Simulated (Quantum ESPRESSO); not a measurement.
```
CdZn3S4
1.0
    5.51101     0.00000     0.00000
    0.00000     5.51101     0.00000
    0.00000     0.00000     5.51101
Zn Cd S
3 1 4
Direct
  0.00000   0.50000   0.50000
  0.50000   0.00000   0.50000
  0.50000   0.50000   0.00000
  0.00000   0.00000   0.00000
  0.26268   0.26268   0.26268
  0.26268   0.73732   0.73732
  0.73732   0.73732   0.26268
  0.73732   0.26268   0.73732
```
The geometry is a computed Materials Project entry, not a measured one. It is Zn3CdS4 in P-43m; whether this form has been observed was not checked. Stability against distortions was not tested.

A lattice sum over point charges, one formal value an element (Zn +2, Cd +2, S -2), with no Sternheimer factor, costs far less than a self-consistent run. Taken along the main axis of each site's self-consistent tensor, it gives:

```tsv
site	V along that axis, point charges (a.u.)
Zn (atoms 1, 2, 3)	-0.015
S (atoms 5, 6, 7, 8)	-0.014
```

### Question
How do the values of a PBE PAW density (pw.x of a modified build of Quantum ESPRESSO, JTH datasets) with the all-electron reconstruction of Petrilli and co-workers compare?

### Answer
| site | Vzz, PAW (a.u.) | PAW over point charges |
|---|---|---|
| Zn | -0.155 | 10 |
| S | -0.166 | 12 |
  Cores are frozen. Against all-electron runs on small test molecules, this scheme's |Vzz| missed by +4 % on Zn, −3 % on S.
